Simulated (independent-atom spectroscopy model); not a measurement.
Calculated for a thin film: kinematic factor at the mean atomic weight, Rutherford cross section in the laboratory frame with L'Ecuyer screening, area = atoms × cross section. Energy loss, isotope splitting and nuclear resonances are left out, resolution is ideal, and atoms about as light as the ion give no peak. Conditions: 0.1 MeV ¹H ions, scattering angle 160°.

Question: Which composition gives this spectrum?

```csv
energy (keV),relative intensity
86.5,8.3
93.6,9.4
94.8,24.4
97.7,100.0
```

In this model the signal per atom, relative to the largest, is 0.0416 for the peak at 86.5, 0.188 for the peak at 93.6, 0.244 for the peak at 94.8, 1.00 for the peak at 97.7.

A. Er₅Al₃Ni₃Ge₄
B. Er₃Al₃NiGe₂
C. Er₂Al₂NiGe₄
D. Er₂Al₄NiGe₂

Answer: D. Assignments: 86.5 Al, 93.6 Ni, 94.8 Ge, 97.7 Er. Intensity over signal per atom gives Al 8.3/0.0416 ≈ 200, Ni 9.4/0.188 ≈ 50, Ge 24.4/0.244 ≈ 100, Er 100.0/1.00 ≈ 100, in the ratio 4 : 1 : 2 : 2.
